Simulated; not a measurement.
Relaxed TiPt (CsCl type):

```yaml
crystal:
  lattice:
    - [6.22981, 0.00000, 0.00000]
    - [0.00000, 3.11491, 0.00000]
    - [0.00000, 0.00000, 3.11491]
  atoms:
    - { symbol: Ti, position: [0.25000, 0.50000, 0.50000] }
    - { symbol: Ti, position: [0.75000, 0.50000, 0.50000] }
    - { symbol: Pt, position: [0.00000, 0.00000, 0.00000] }
    - { symbol: Pt, position: [0.50000, 0.00000, 0.00000] }
```

A phonon eigenvector at X = (0.5, 0.0, 0.0) is frozen into this cell: atom i moves by Q times the vector below, so Q is the largest atomic displacement, in Å. The cell is held. (q is in reciprocal vectors of the primitive cell; the cell shown is doubled to hold the pattern.)

```tsv
atom	x	y	z
Pt3	1.000	0.000	0.000
Pt4	-1.000	0.000	0.000
```

Atoms not listed stay in place.

Computed with LDA (plane waves to 420 eV, PAW, scalar-relativistic). k mesh 8×15×15 (Γ-centred), Fermi-Dirac smearing 0.05 eV. The energy includes the smearing's −TS. With partly filled bands, energies and forces of such displacements shift with the k mesh and the smearing. Spin-orbit coupling is left out, though Pt is heavy. TiPt is run without spin polarisation. TiPt was relaxed with its symmetry unable to fall. ΔE is measured from the undisplaced structure.

Successive frames, forces in eV/Å:

```
frame        ΔE (eV/cell)               F on Ti1               F on Ti2                F on Pt3               F on Pt4
-----------  ------------  ---------------------  ---------------------  ----------------------  ---------------------
Q = 0.100 Å        0.0256  (0.000, 0.000, 0.000)  (0.000, 0.000, 0.000)  (-0.320, 0.000, 0.000)  (0.320, 0.000, 0.000)
Q = 0.083 Å        0.0164  (0.000, 0.000, 0.000)  (0.000, 0.000, 0.000)  (-0.235, 0.000, 0.000)  (0.235, 0.000, 0.000)
Q = 0.067 Å        0.0097  (0.000, 0.000, 0.000)  (0.000, 0.000, 0.000)  (-0.166, 0.000, 0.000)  (0.166, 0.000, 0.000)
Q = 0.050 Å        0.0051  (0.000, 0.000, 0.000)  (0.000, 0.000, 0.000)  (-0.111, 0.000, 0.000)  (0.111, 0.000, 0.000)
```

**Question.** What are the energy and the forces in the next frame, Q = 0.033 Å?

**Answer.** ΔE (eV/cell) = 0.0022.

| atom | Fx | Fy | Fz |
|---|---|---|---|
| Ti1 | 0.000 | 0.000 | 0.000 |
| Ti2 | 0.000 | 0.000 | 0.000 |
| Pt3 | -0.068 | 0.000 | 0.000 |
| Pt4 | 0.068 | 0.000 | 0.000 |

(A displaced cell: forces are minus the slopes of the energy, force constants its curvatures, and phonons follow from these.)
